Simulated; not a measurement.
Ge2BN in space group R3m (No. 160; B on 3a, N on 3a, Ge on 3a, Ge on 3a) under volume change, LDA (plane waves, PAW), shape and atoms relaxed at each volume.

```csv
V (Å³/atom),E − E(relaxed) (meV/atom),P (GPa)
11.711,46.9,14.14
12.098,19.7,8.64
12.484,4.6,3.97
12.870,0.0,-0.01
13.256,4.2,-3.35
13.642,15.7,-6.13
14.028,33.3,-8.41
```

**Question.** What does a third-order Birch–Murnaghan fit give for V₀, B₀ and B′?

**Answer.** V₀ = 12.87 Å³/atom, B₀ = 120 GPa, B′ = 4.7.

The start of the workflow was typed in or built on a structure type; neither database checked (COD, Materials Project) lists it. Its standing as an ambient phase is unchecked. The cell was relaxed with LDA under the symmetry of its start; its stability against distortions is not shown here. Its formation energy is positive at this level, so the cell may be metastable or incomplete.

Potentials: the earlier of the program's two PAW sets. The files were generated under PBE; for other functionals the program regenerates the frozen cores, and for LDA and PBEsol the local potential too.
